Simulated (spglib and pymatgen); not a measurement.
Sc$_{2}$Si$_{2}$O$_{7}$ in C2/m

Space group C2/m (No. 12); a = 6.5204 Å, b = 8.5153 Å, c = 4.6915 Å, α = γ = 90.00°, β = 102.73°

| atom | site | symmetry | x | y | z |
|---|---|---|---|---|---|
| Sc | 4g | 2 | 0.0000 | 0.3097 | 0.0000 |
| Si | 4i | m | 0.2237 | 0.0000 | 0.4080 |
| O | 8j | 1 | 0.2359 | 0.1574 | 0.2134 |
| O | 2c | 2/m | 0.5000 | 0.5000 | 0.5000 |
| O | 4i | m | 0.1063 | 0.5000 | 0.2801 |

**Question.** Generate every atomic position in the conventional cell.

**Answer.** 22 atoms, in fractional coordinates:

```csv
atom,x,y,z
Sc,0.0000,0.3097,0.0000
Sc,0.0000,0.6903,0.0000
Sc,0.5000,0.1903,0.0000
Sc,0.5000,0.8097,0.0000
Si,0.2237,0.0000,0.4080
Si,0.2763,0.5000,0.5920
Si,0.7237,0.5000,0.4080
Si,0.7763,0.0000,0.5920
O,0.2359,0.1574,0.2134
O,0.2359,0.8426,0.2134
O,0.2641,0.3426,0.7866
O,0.2641,0.6574,0.7866
O,0.7359,0.3426,0.2134
O,0.7359,0.6574,0.2134
O,0.7641,0.1574,0.7866
O,0.7641,0.8426,0.7866
O,0.0000,0.0000,0.5000
O,0.5000,0.5000,0.5000
O,0.1063,0.5000,0.2801
O,0.3937,0.0000,0.7199
O,0.6063,0.0000,0.2801
O,0.8937,0.5000,0.7199
```

Structure: Materials Project mp-5594, relaxed with DFT. By spglib and pymatgen, symprec 0.01 Å.
